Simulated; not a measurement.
AlN:
```
AlN
1.0
    3.09450     0.00000     0.00000
   -1.54725     2.67991     0.00000
    0.00000     0.00000    15.08197
Al N
6 6
Direct
  0.00000   0.00000   0.99964
  0.00000   0.00000   0.49964
  0.66667   0.33333   0.83390
  0.33333   0.66667   0.33390
  0.66667   0.33333   0.16673
  0.33333   0.66667   0.66673
  0.00000   0.00000   0.87449
  0.00000   0.00000   0.37449
  0.66667   0.33333   0.70803
  0.33333   0.66667   0.20803
  0.66667   0.33333   0.04091
  0.33333   0.66667   0.54091
```

Relaxed with r²SCAN.

Problem. Give charges and volumes of the independent atoms from Bader basins, r²SCAN in a plane-wave PAW code.

Solution. 

```tsv
atom	Bader charge (e)	Bader volume (Å³)
Al1	+2.48	3.8
Al3	+2.48	3.8
Al5	+2.48	3.8
N7	-2.48	17.0
N9	-2.48	17.1
N11	-2.48	17.1
```

Space group P6_3mc. The cell is a constructed one: a structure type filled with these elements. Its sites differ from those of the usual phase in this space group: another stacking or structure type. Symmetry was held in the r²SCAN relaxation; phonons on a q-mesh show no instability.

Potentials: the later of the program's two PAW sets.
